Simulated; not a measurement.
Input:

Input:
```yaml
crystal:
  lattice:
    - [10.30772, 0.0, 0.0]
    - [0.0, 3.58358, 0.0]
    - [0.0, 0.0, 4.23335]
  atoms:
    - { symbol: La, position: [0.1221, 0.25, 0.1277] }
    - { symbol: La, position: [0.3779, 0.75, 0.6277] }
    - { symbol: La, position: [0.8779, 0.75, 0.8723] }
    - { symbol: La, position: [0.6221, 0.25, 0.3723] }
    - { symbol: N, position: [0.8495, 0.25, 0.5023] }
    - { symbol: N, position: [0.6505, 0.75, 0.0023] }
    - { symbol: N, position: [0.1505, 0.75, 0.4977] }
    - { symbol: N, position: [0.3495, 0.25, 0.9977] }
kpoints:
  mp_grid: { grid: [3, 7, 6] }
hamiltonian:
  xc: r2scan
  pseudopotentials: { kind: paw }
scf:
  occupations: { method: gaussian, width: 0.05 }
relax:
  f_tol: 0.02
  max_steps: 150
  cell: {}
output: { eigenvalues: true }
```

Output (shortened):

```
Pseudopotential: La, paw, valence charge 11
Pseudopotential: N, paw, valence charge 5
Functional definition: r2SCAN
Crystal: 8 atoms, lattice volume = 156.374 Å³
Basis set: ecut = 500 eV, 3991 PW (Γ), exchange–correlation on 320×108×128 points (64 copies of the dense FFT grid, shifted against one another)
Bands: 40, of which v1, the nominal top of the filled ones, is band 32 counted from 1 (31 counted from 0)
Symmetry: 8 space group operations
Space group: Pnma (ITA 62), of the structure as read, at distance tolerance 5.4e-5 Å
k-points: 32 of 126
SCF 1 converged in 8 iterations: F = -26606.431664 eV  dr2 = 8.95e-9
relax step   1: F+E_penalty+E_count = -26606.43166438 eV  Δ(F+E_penalty+E_count) = +0.000e0 eV  max|allowed force component| = 1.811e0 eV/Å  Δτ_max = 0.0000 Å  P = -5.042 GPa  Ω = 156.374 Å³  (8 SCF iters, dr2 threshold 1.00e-7 eV, accepted)
Crystal: 8 atoms, lattice volume = 152.861 Å³
Basis set: ecut = 500 eV, 3855 PW (Γ), exchange–correlation on 320×108×128 points (64 copies of the dense FFT grid, shifted against one another)
SCF 2 converged in 7 iterations: F = -26607.744020 eV  dr2 = 9.45e-8
relax step   2: F+E_penalty+E_count = -26607.74401974 eV  Δ(F+E_penalty+E_count) = -1.312e0 eV  max|allowed force component| = 7.405e-1 eV/Å  Δτ_max = 0.1334 Å  P = +2.807 GPa  Ω = 152.861 Å³  energy of the carried Pulay correction = +9.610e-4 eV  (7 SCF …
Crystal: 8 atoms, lattice volume = 152.262 Å³
Basis set: ecut = 500 eV, 3877 PW (Γ), exchange–correlation on 320×108×128 points (64 copies of the dense FFT grid, shifted against one another)
SCF 3 converged in 7 iterations: F = -26608.575712 eV  dr2 = 4.93e-8
relax step   3: F+E_penalty+E_count = -26608.57571213 eV  Δ(F+E_penalty+E_count) = -8.317e-1 eV  max|allowed force component| = 8.043e-1 eV/Å  Δτ_max = 0.1970 Å  P = +2.685 GPa  Ω = 152.262 Å³  energy of the carried Pulay correction = +1.127e-3 eV  (7 SCF …
Crystal: 8 atoms, lattice volume = 149.125 Å³
Basis set: ecut = 500 eV, 3791 PW (Γ), exchange–correlation on 320×108×128 points (64 copies of the dense FFT grid, shifted against one another)
SCF 4 converged in 7 iterations: F = -26609.208633 eV  dr2 = 9.71e-8
relax step   4: F+E_penalty+E_count = -26609.20863346 eV  Δ(F+E_penalty+E_count) = -6.329e-1 eV  max|allowed force component| = 7.084e-1 eV/Å  Δτ_max = 0.1956 Å  P = +2.876 GPa  Ω = 149.125 Å³  energy of the carried Pulay correction = +2.007e-3 eV  (7 SCF …
Crystal: 8 atoms, lattice volume = 148.295 Å³
Basis set: ecut = 500 eV, 3775 PW (Γ), exchange–correlation on 320×108×128 points (64 copies of the dense FFT grid, shifted against one another)
SCF 5 converged in 7 iterations: F = -26609.638854 eV  dr2 = 1.28e-7
relax step   5: F+E_penalty+E_count = -26609.63885447 eV  Δ(F+E_penalty+E_count) = -4.302e-1 eV  max|allowed force component| = 5.632e-1 eV/Å  Δτ_max = 0.2000 Å  P = +3.118 GPa  Ω = 148.295 Å³  energy of the carried Pulay correction = +2.243e-3 eV  (7 SCF …
Crystal: 8 atoms, lattice volume = 153.316 Å³
Basis set: ecut = 500 eV, 3895 PW (Γ), exchange–correlation on 320×108×128 points (64 copies of the dense FFT grid, shifted against one another)
SCF 6 converged in 8 iterations: F = -26609.945837 eV  dr2 = 9.20e-8
relax step   6: F+E_penalty+E_count = -26609.94583665 eV  Δ(F+E_penalty+E_count) = -3.070e-1 eV  max|allowed force component| = 2.845e-1 eV/Å  Δτ_max = 0.1990 Å  P = -1.033 GPa  Ω = 153.316 Å³  energy of the carried Pulay correction = +8.352e-4 eV  (8 SCF …
Crystal: 8 atoms, lattice volume = 149.590 Å³
Basis set: ecut = 500 eV, 3807 PW (Γ), exchange–correlation on 320×108×128 points (64 copies of the dense FFT grid, shifted against one another)
SCF 7 converged in 7 iterations: F = -26610.106704 eV  dr2 = 1.30e-7
relax step   7: F+E_penalty+E_count = -26610.10670439 eV  Δ(F+E_penalty+E_count) = -1.609e-1 eV  max|allowed force component| = 3.011e-2 eV/Å  Δτ_max = 0.2000 Å  P = +0.067 GPa  Ω = 149.590 Å³  energy of the carried Pulay correction = +1.876e-3 eV  (7 SCF …
Crystal: 8 atoms, lattice volume = 149.491 Å³
SCF 8 converged in 6 iterations: F = -26610.111303 eV  dr2 = 1.68e-7
relax step   8: F+E_penalty+E_count = -26610.11130344 eV  Δ(F+E_penalty+E_count) = -4.599e-3 eV  max|allowed force component| = 9.327e-3 eV/Å  Δτ_max = 0.0375 Å  P = -0.035 GPa  Ω = 149.491 Å³  energy of the carried Pulay correction = +1.904e-3 eV  (6 SCF …
Crystal: 8 atoms, lattice volume = 149.544 Å³
SCF 9 converged in 7 iterations: F = -26610.111822 eV  dr2 = 1.43e-9
relax step   9: F+E_penalty+E_count = -26610.11182183 eV  Δ(F+E_penalty+E_count) = -5.184e-4 eV  max|allowed force component| = 6.813e-3 eV/Å  Δτ_max = 0.0250 Å  P = +0.022 GPa  Ω = 149.544 Å³  energy of the carried Pulay correction = +1.889e-3 eV  (7 SCF …
Crystal: 8 atoms, lattice volume = 149.526 Å³
SCF 10 converged in 6 iterations: F = -26610.111961 eV  dr2 = 6.80e-9
relax step  10: F+E_penalty+E_count = -26610.11196069 eV  Δ(F+E_penalty+E_count) = -1.389e-4 eV  max|allowed force component| = 2.065e-3 eV/Å  Δτ_max = 0.0065 Å  P = +0.004 GPa  Ω = 149.526 Å³  energy of the carried Pulay correction = +1.894e-3 eV  (6 SCF …
Crystal: 8 atoms, lattice volume = 149.541 Å³
SCF 11 converged in 6 iterations: F = -26610.111980 eV  dr2 = 2.33e-9
relax step  11: F+E_penalty+E_count = -26610.11198023 eV  Δ(F+E_penalty+E_count) = -1.954e-5 eV  max|allowed force component| = 1.647e-3 eV/Å  Δτ_max = 0.0026 Å  P = -0.008 GPa  Ω = 149.541 Å³  energy of the carried Pulay correction = +1.890e-3 eV  (6 SCF …
Crystal: 8 atoms, lattice volume = 149.541 Å³
Basis set: ecut = 500 eV, 3791 PW (Γ), exchange–correlation on 320×120×120 points (64 copies of the dense FFT grid, shifted against one another)
SCF 12 converged in 6 iterations: F = -26610.110698 eV  dr2 = 3.92e-12
relax step  12: F+E_penalty+E_count = -26610.11069845 eV  Δ(F+E_penalty+E_count) = +1.282e-3 eV  max|allowed force component| = 1.621e-3 eV/Å  Δτ_max = 0.0000 Å  P = -0.001 GPa  Ω = 149.541 Å³  stress off target by 1.69e-2 GPa  SCF on the basis re-selected at …
SCF converged after 6 iterations
Free energy (F): -26610.110698 eV
Harris-Foulkes:  -26610.110698 eV  (|F-HF|=7.28e-12)
Internal energy: -26610.110698 eV  (E = F + TS)
E sigma→0 (E₀):  -26610.110698 eV
Fermi energy:    11.779297 eV
--- Per-component energies (eV) ---
  E_band       = -19.190649
  E_kinetic    = 1285.363536
  E_local      = -1674.868745  (includes V_loc(G=0)·N_el)
  E_nonlocal   = 558.240232
  E_hartree    = 536.156976
  E_xc         = -770.614783
  E_vxc        = -984.197208  (∫ρ·V_xc dr)
  E_paw        = -22264.967032  (= ΣΔE_a)
  E_vpaw       = -328.349492  (= ΣTr[D̂ρ^β])
  E_aug_tail   = 0.000069  (compensation charges beyond the density's cutoff)
  E_vtau       = 52.307013  (kinetic-family band-sum trace: ∫τ·v_τ [+ j·A + Jᵃ·Aᵃ] dr)
  E_ewald      = -4279.576743
  E_core_change = 0.155791  (= ΣΔE_core)
  E_smearing   =  0.000000  (= −TS)
  E_closure    = 0.000000  (closes the sum)
  Σ components = -26610.110698   (vs F -26610.110698, Δ=0.00e0)
--- Forces (eV/Å), atoms counted from 1 ---
  atom   1  La    -0.00162055     0.00000000    -0.00016114
  atom   2  La     0.00162055     0.00000000    -0.00016114
  atom   3  La     0.00162055     0.00000000     0.00016114
  atom   4  La    -0.00162055     0.00000000     0.00016114
  atom   5  N     -0.00002253     0.00000000    -0.00023792
  atom   6  N      0.00002253     0.00000000    -0.00023792
  atom   7  N      0.00002253     0.00000000     0.00023792
  atom   8  N     -0.00002253     0.00000000     0.00023792
  max |Σ_I F_I| component: 2.17e-19 eV/Å
--- Stress (GPa, compression-positive) ---
        0.008026       0.000000       0.000000
        0.000000       0.006625       0.000000
        0.000000       0.000000      -0.016895
  P = ⅓ Tr σ = -0.0007 GPa (-0.007 kbar)
--- Band table (eV; the first three rows and the last of 32) ---
  k-point 0: bands = ["-20.7120", "-20.5595", "-20.5547", "-20.4001", "-4.7481", "-4.5292", "-4.4980", "-3.8912", "-3.8899", "-3.6459", "-3.6408", "-3.6193", "-3.6111", "-3.3302", "-3.3250", "-3.3189", "-1.2916", "-1.0885", "-0.2929", "-0.2562", "9.5561", …
  k-point 1: bands = ["-20.6724", "-20.5386", "-20.5342", "-20.4004", "-4.8525", "-4.8375", "-4.6428", "-4.3303", "-3.9121", "-3.8198", "-3.5795", "-3.5773", "-3.5718", "-3.5551", "-3.3967", "-3.3232", "-0.8384", "-0.5707", "0.0127", "0.0457", "9.3953", …
  k-point 2: bands = ["-20.5767", "-20.4965", "-20.4926", "-20.4165", "-5.3911", "-5.3865", "-4.9236", "-4.7026", "-4.3613", "-3.6475", "-3.6449", "-3.4981", "-3.4911", "-3.4799", "-3.4781", "-3.3487", "-0.1077", "0.1110", "0.5518", "0.5722", "8.8611", …
  k-point 31: bands = ["-20.4061", "-20.4061", "-20.4019", "-20.4019", "-4.7598", "-4.7598", "-4.6320", "-4.6320", "-4.3285", "-4.3285", "-4.1114", "-4.1114", "-3.9752", "-3.9752", "-3.8628", "-3.8628", "-0.9490", "-0.9490", "-0.4885", "-0.4885", "9.9891", …
--- Relaxed structure (11 steps of the walk, 11 accepted, 1 SCFs on fresh bases) ---
  F+E_penalty+E_count = -26610.11069845 eV   max|allowed force component| = 1.621e-3 eV/Å   (the final SCF, on the basis selected at the relaxed cell)
  cell:  # Å, volume = 149.5408 Å³
    - [10.603201635131096, 0.0, 0.0]
    - [0.0, 3.755803482729704, 0.0]
    - [0.0, 0.0, 3.755085141911582]
  atoms:
    - { symbol: La, position: [0.12474465310583682, 0.25, 0.25875047954077246] }
    - { symbol: La, position: [0.3752553468941633, 0.7500000000000001, 0.7587504795407725] }
    - { symbol: La, position: [0.8752553468941636, 0.7500000000000001, 0.7412495204592275] }
    - { symbol: La, position: [0.6247446531058368, 0.25, 0.24124952045922757] }
    - { symbol: N, position: [0.8762813551250453, 0.25, 0.2702048223331103] }
    - { symbol: N, position: [0.623718644874955, 0.7500000000000001, -0.22979517766688962] }
    - { symbol: N, position: [0.12371864487495482, 0.7500000000000001, 0.7297951776668895] }
    - { symbol: N, position: [0.37628135512504524, 0.25, 1.2297951776668896] }
```

Cost: about 6 core-minutes (a rough figure) on shared cores.

The start of the workflow was typed in or built on a structure type; neither database checked (COD, Materials Project) lists it. COD files the formula under space group No. 225 (rocksalt). The start is a model of another structure, and it relaxed almost into rocksalt: b and c are nearly equal, La and N alternate along the cubic axes of rocksalt (a and the two diagonals between b and c), and only small offsets of the atoms, mostly along c, keep the symmetry at Pnma. Whether it is the stable phase at ambient conditions was not checked. Symmetry was held in the r²SCAN relaxation; its stability against distortions is not shown here. Spin–orbit coupling is left out wherever it is not named.

Potentials: the later of the program's two PAW sets.

The program is a plane-wave DFT code.
